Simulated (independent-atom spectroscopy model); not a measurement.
## X-ray reflectivity of V / HfN / Al₂O₃

Calculated: specular X-ray reflectivity by Parratt recursion with Névot-Croce roughness and Henke factors; no beam divergence or background; θ is the grazing angle of incidence, not 2θ. Photon energy 6930.3 eV; layers from the top.

```
layer  density (g/cm³)  thickness (nm)  roughness of its top (nm)
    V             5.55            15.8                       0.99
  HfN            12.76            11.7                       0.56
Al₂O₃             3.95       substrate                        0.3
```

```tsv
θ (°)	log₁₀ R
0.09	-0.03
0.13	-0.04
0.17	-0.06
0.21	-0.08
0.25	-0.10
0.29	-0.13
0.33	-0.19
0.37	-0.30
0.41	-0.68
0.45	-1.61
0.49	-0.59
0.53	-0.62
0.57	-1.09
0.61	-1.86
0.65	-1.80
0.69	-2.33
0.73	-2.07
0.77	-1.72
0.81	-1.80
0.85	-2.22
0.89	-2.55
0.93	-2.41
0.97	-2.55
1.01	-3.24
1.05	-3.38
1.09	-2.80
1.13	-2.73
1.17	-2.92
1.21	-3.00
1.25	-2.89
1.29	-2.90
1.33	-3.17
1.37	-3.91
1.41	-4.93
1.45	-3.91
1.49	-3.75
1.53	-3.70
1.57	-3.52
1.61	-3.39
1.65	-3.40
1.69	-3.59
1.73	-3.93
1.77	-4.31
1.81	-4.52
1.85	-4.64
1.89	-4.53
1.93	-4.21
1.97	-4.01
2.01	-3.95
2.05	-4.00
```

The reflectivity stays below one half from 0.37° on. Away from its ends the grid shows 8 minima deeper than 0.02 in log₁₀ R, and log₁₀ R is -4.0 at 2.05°.
